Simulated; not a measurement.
Input:

Input:
```yaml
crystal:
  lattice:
    - [1.4628574087, 0.8445811187, 2.2351764274]
    - [-1.4628574087, 0.8445811187, 2.2351764274]
    - [0.0, -1.6891622374, 2.2351764274]
  atoms:
    - { symbol: Al, position: [0.0, 0.0, 0.0] }
kpoints:
  mp_grid: { grid: [17, 17, 17] }
basis: { xc_grid: 2 }
hamiltonian:
  xc: pbe
  pseudopotentials: { kind: paw }
scf:
  occupations: { method: gaussian, width: 0.1 }
relax:
  f_tol: 0.002
  max_steps: 60
  cell: { stress_tol: 0.015 }
output: { eigenvalues: true }
```

Output (shortened):

```
Pseudopotential: Al, paw, valence charge 3
Functional definition: PBE
Crystal: 1 atoms, lattice volume = 16.569 Å³
Basis set: ecut = 420 eV, 319 PW (Γ), exchange–correlation on 40×40×40 points (8 copies of the dense FFT grid, shifted against one another)
Bands: 6, of which v1, the nominal top of the filled ones, is band 2 counted from 1 (1 counted from 0)
Symmetry: 12 space group operations
Space group: R-3m (ITA 166), of the structure as read, at distance tolerance 2.5e-5 Å
k-points: 489 of 4913
SCF 1 converged in 6 iterations: F = -537.493938 eV  dr2 = 9.73e-14
relax step   1: F+E_penalty+E_count = -537.49393762 eV  Δ(F+E_penalty+E_count) = +0.000e0 eV  max|allowed force component| = 0.000e0 eV/Å  Δτ_max = 0.0000 Å  P = +0.045 GPa  Ω = 16.569 Å³  (6 SCF iters, dr2 threshold 1.00e-7 eV, accepted)
Crystal: 1 atoms, lattice volume = 16.454 Å³
Basis set: ecut = 420 eV, 331 PW (Γ), exchange–correlation on 40×40×40 points (8 copies of the dense FFT grid, shifted against one another)
SCF 2 converged in 5 iterations: F = -537.504033 eV  dr2 = 8.33e-12
relax step   2: F+E_penalty+E_count = -537.50403317 eV  Δ(F+E_penalty+E_count) = -1.010e-2 eV  max|allowed force component| = 0.000e0 eV/Å  Δτ_max = 0.0000 Å  P = +0.207 GPa  Ω = 16.454 Å³  energy of the carried Pulay correction = +2.887e-5 eV  (5 SCF iters, …
Crystal: 1 atoms, lattice volume = 16.498 Å³
SCF 3 converged in 4 iterations: F = -537.505568 eV  dr2 = 2.18e-10
relax step   3: F+E_penalty+E_count = -537.50556771 eV  Δ(F+E_penalty+E_count) = -1.535e-3 eV  max|allowed force component| = 0.000e0 eV/Å  Δτ_max = 0.0000 Å  P = -0.070 GPa  Ω = 16.498 Å³  energy of the carried Pulay correction = +5.900e-7 eV  (4 SCF iters, …
Crystal: 1 atoms, lattice volume = 16.457 Å³
SCF 4 converged in 3 iterations: F = -537.505591 eV  dr2 = 1.14e-9
relax step   4: F+E_penalty+E_count = -537.50559059 eV  Δ(F+E_penalty+E_count) = -2.288e-5 eV  max|allowed force component| = 0.000e0 eV/Å  Δτ_max = 0.0000 Å  P = +0.124 GPa  Ω = 16.457 Å³  energy of the carried Pulay correction = +1.655e-5 eV  (3 SCF iters, …
Crystal: 1 atoms, lattice volume = 16.482 Å³
SCF 5 converged in 3 iterations: F = -537.505590 eV  dr2 = 2.34e-11
relax step   5: F+E_penalty+E_count = -537.50559032 eV  Δ(F+E_penalty+E_count) = +2.721e-7 eV  max|allowed force component| = 0.000e0 eV/Å  Δτ_max = 0.0000 Å  P = +0.005 GPa  Ω = 16.482 Å³  energy of the carried Pulay correction = +6.039e-6 eV  (3 SCF iters, …
Crystal: 1 atoms, lattice volume = 16.482 Å³
SCF 6 converged in 4 iterations: F = -537.505737 eV  dr2 = 2.67e-13
relax step   6: F+E_penalty+E_count = -537.50573714 eV  Δ(F+E_penalty+E_count) = -1.468e-4 eV  max|allowed force component| = 0.000e0 eV/Å  Δτ_max = 0.0000 Å  P = +0.020 GPa  Ω = 16.482 Å³  stress off target by 7.17e-2 GPa  SCF on the basis re-selected at …
Crystal: 1 atoms, lattice volume = 16.486 Å³
SCF 7 converged in 3 iterations: F = -537.505739 eV  dr2 = 4.77e-11
relax step   7: F+E_penalty+E_count = -537.50573929 eV  Δ(F+E_penalty+E_count) = -2.146e-6 eV  max|allowed force component| = 0.000e0 eV/Å  Δτ_max = 0.0000 Å  P = +0.001 GPa  Ω = 16.486 Å³  energy of the carried Pulay correction = -1.888e-6 eV  (3 SCF iters, …
Crystal: 1 atoms, lattice volume = 16.486 Å³
SCF 8 converged in 3 iterations: F = -537.505740 eV  dr2 = 8.23e-12
relax step   8: F+E_penalty+E_count = -537.50573973 eV  Δ(F+E_penalty+E_count) = -4.453e-7 eV  max|allowed force component| = 0.000e0 eV/Å  Δτ_max = 0.0000 Å  P =  0.000 GPa  Ω = 16.486 Å³  energy of the carried Pulay correction = -1.977e-6 eV  (3 SCF iters, …
Crystal: 1 atoms, lattice volume = 16.486 Å³
SCF 9 converged in 4 iterations: F = -537.505741 eV  dr2 = 1.51e-15
relax step   9: F+E_penalty+E_count = -537.50574142 eV  Δ(F+E_penalty+E_count) = -1.691e-6 eV  max|allowed force component| = 0.000e0 eV/Å  Δτ_max = 0.0000 Å  P = +0.000 GPa  Ω = 16.486 Å³  stress off target by 5.59e-3 GPa  SCF on the basis re-selected at …
SCF converged after 4 iterations
Stability not checked: this state was not tested for a lower state beside it, because too few of the mixer's solves of this state at the end of the SCF gave a …
Free energy (F): -537.505741 eV
Harris-Foulkes:  -537.505741 eV  (|F-HF|=0.00e0)
Internal energy: -537.503171 eV  (E = F + TS)
E sigma→0 (E₀):  -537.504456 eV
Entropy (-TS):   -0.002570 eV (-2.570 meV/atom)
Fermi energy:    7.955821 eV
--- Per-component energies (eV) ---
  E_band       = 10.587880
  E_kinetic    = 22.780299
  E_local      = 9.910612  (includes V_loc(G=0)·N_el)
  E_nonlocal   = 10.310484
  E_hartree    = 0.105068
  E_xc         = -39.736156
  E_vxc        = -28.963377  (∫ρ·V_xc dr)
  E_paw        = -467.337511  (= ΣΔE_a)
  E_vpaw       = -3.660270  (= ΣTr[D̂ρ^β])
  E_aug_tail   = -0.000002  (compensation charges beyond the density's cutoff)
  E_ewald      = -73.535965
  E_smearing   = -0.002570  (= −TS)
  E_closure    =  0.000000  (closes the sum)
  Σ components = -537.505741   (vs F -537.505741, Δ=0.00e0)
--- Forces (eV/Å), atoms counted from 1 ---
  atom   1  Al     0.00000000     0.00000000     0.00000000
  max |Σ_I F_I| component: 0.0 eV/Å
--- Stress (GPa, compression-positive) ---
       -0.002626       0.000000       0.000000
        0.000000      -0.002626       0.000000
        0.000000       0.000000       0.005590
  P = ⅓ Tr σ = 0.0001 GPa (0.001 kbar)
--- Band table (eV; the first three rows and the last of 489) ---
  k-point 0: bands = ["-3.1796", "20.4775", "20.4775", "20.4846", "22.0778", "22.0778"]
  k-point 1: bands = ["-3.0856", "18.8824", "20.1608", "20.1670", "22.5389", "22.5459"]
  k-point 2: bands = ["-2.8038", "16.5418", "19.6419", "19.6478", "22.6843", "23.4495"]
  k-point 488: bands = ["3.2745", "3.8282", "17.5066", "18.2894", "19.7551", "20.5702"]
--- Relaxed structure (7 steps of the walk, 7 accepted, 2 SCFs on fresh bases) ---
  F+E_penalty+E_count = -537.50574142 eV   max|allowed force component| = 0.000e0 eV/Å   (the final SCF, on the basis selected at the relaxed cell)
  cell:  # Å, volume = 16.4859 Å³
    - [1.4284946622346775, 0.8247417777771345, 2.3321931499226967]
    - [-1.4284946622346775, 0.8247417777771345, 2.3321931499226967]
    - [0.0, -1.6494835555542693, 2.3321931499226967]
  atoms:
    - { symbol: Al, position: [0.0, 0.0, 0.0] }
```

Cost: about 21 core-seconds (a rough figure) on shared cores.

Space group Fm-3m (fcc (Cu type)). The PBE relaxation took the rhombohedral start (R-3m) to fcc, to within the small stress that remains.

Potentials: the later of the program's two PAW sets.

The program is a plane-wave DFT code.
